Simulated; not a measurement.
Magnetic orders of BaOsO3

Method: DFT r2SCAN, scalar-relativistic, plane waves, PAW.

```
Ba Os O
1.0
     4.06423    0.00000    0.00000
     0.00000    4.06423    0.00000
     0.00000    0.00000    4.06423
Ba Os O
1 1 3
Cartesian
  0.0000 0.0000 0.0000
  2.0321 2.0321 2.0321
  0.0000 2.0321 2.0321
  2.0321 0.0000 2.0321
  2.0321 2.0321 0.0000
```

```
plane-wave cutoff                               : 500 eV
Γ-centred k-mesh                                : 10×10×10
occupation rule                                 : Gaussian smearing, 0.1 eV
list of starting moments (μB, in atom order)    : 0 2.5 0 0 0
check for lower electronic states after the SCF : off
```

A propagation vector, in units of the reciprocal vectors, doubles the cell, which takes an equally dense mesh. Spin–orbit coupling is left out, which for heavy magnetic ions can matter as much as these differences. r2SCAN tends to overstate moments in metals, so a weak moment here may be absent in the real material. Site moments are spin moments in atom-centred spheres that scale with the neighbour distance. The states are those that the runs reached from these starts; a lower one can exist.

Problem. Starts tried: no spin; large parallel starting moments; antiferromagnetic, doubled cell, propagation vector (0, 0, 1/2). Which state comes out lowest, and what are the moments?

Solution. The lowest state is ferromagnetic, reached from the start “large parallel starting moments”, with site moments (μB) Os +0.89, O +0.17 (×3).

```json
{"start": "no spin", "ends": "non-magnetic", "energy above lowest (meV/atom)": "27.1", "site moments (μB)": "none over 0.05", "gap on mesh (eV)": "metal", "P (GPa)": "-6.9"}
{"start": "large parallel starting moments", "ends": "ferromagnetic", "energy above lowest (meV/atom)": "0.00", "site moments (μB)": "Os +0.89, O +0.17 (×3)", "gap on mesh (eV)": "metal", "P (GPa)": "-5.1"}
{"start": "antiferromagnetic, doubled cell, propagation vector (0, 0, 1/2)", "ends": "antiferromagnetic", "energy above lowest (meV/atom)": "7.16", "site moments (μB)": "Os +0.81, O +0.18 (×2), Os -0.81, O -0.18 (×2)", "gap on mesh (eV)": "metal", "P (GPa)": "-5.4"}
```

Symmetry holds off the tilts and polar distortions that many cubic perovskites undergo.

Cost: 3 runs of about 2.9 core-minutes in all, on Intel Xeon (Ice Lake) (shared hosts).